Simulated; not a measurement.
**Question.** Each is relaxed and computed with an electronic-structure code at the r²SCAN level (PAW). Which alone has a direct gap?
(A) SrF2, fluorite
(B) HgF2, fluorite
(C) HgF, I4/mmm (Hg on 4e, F on 4e)
(D) BaF2, fluorite

**Answer.** B, HgF2, fluorite. HgF2: gap 1.50 eV (direct); BaF2: gap 7.41 eV (indirect); SrF2: gap 7.60 eV (indirect); HgF: gap 1.86 eV (indirect). Standing as an ambient phase not checked: HgF2, fluorite; HgF, I4/mmm (Hg on 4e, F on 4e). Weakly bound layers, chains or molecules computed without a dispersion correction, so cells and soft constants are ill determined: HgF, I4/mmm (Hg on 4e, F on 4e). All cells were relaxed under the symmetry of their starts (and spin orders); stability against distortions was not tested throughout. Scalar-relativistic: spin–orbit coupling is off unless named, which matters more the heavier the elements.

Potentials: the later of the program's two PAW sets.
